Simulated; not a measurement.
### Question
Li3In2 in space group R-3m (No. 166; Li on 6c, Li on 3a, In on 6c) is relaxed with PBE in a plane-wave PAW code. What lattice parameters of the conventional cell result?

### Answer
a = 4.771 Å, c = 14.660 Å.

### Question
Give the free coordinates with the occupied sites.

### Answer
In one choice of origin and axes:

```tsv
atom	site	symmetry	x	y	z
Li	6c	3m	0.0000	0.0000	0.4044
Li	3a	-3m	0.0000	0.0000	0.0000
In	6c	3m	0.0000	0.0000	0.2084
```

The first step of the workflow began from a Materials Project structure, measured or hypothetical; the Crystallography Open Database files this formula in space group No. 166, but the cells were not matched. Whether it is the stable phase at ambient conditions was not checked. Symmetry was held in the PBE relaxation; of distortions, only those at the zone centre were tested. Axis ratios of metals converge slowly with the k-mesh, so a and c are less sure than the volume.

Potentials: the later of the program's two PAW sets.
